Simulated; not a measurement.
CdSe (rock salt, Fm-3m), plane-wave PAW PBE, all energies at zero smearing, with the estimated change up to a 700 eV cutoff added, with one set of potentials and settings (totals compare only within such a set). Cell of 2 atoms (1 Se, 1 Cd): -13724.504 eV.

```csv
element,reference phase,E (eV/atom)
Se,"P3_121, 3 atoms in the cell",-5469.0798
Cd,"P6_3/mmc, 2 atoms in the cell",-8254.4547
```

Formation energy per atom, worked out: (-13724.504 − 1×(-5469.0798) − 1×(-8254.4547))/2 = -0.485 eV/atom (-47 kJ per mol of atoms), at 0 K, without zero-point energy or fitted corrections.

This is a known high-pressure phase of the composition, computed here at zero pressure and temperature. The PBE relaxation kept the symmetry of its start; whether a distortion lowers the energy is not shown. The references are the lowest solids computed at this level, not always the standard phases.

Potentials: the later of the program's two PAW sets.
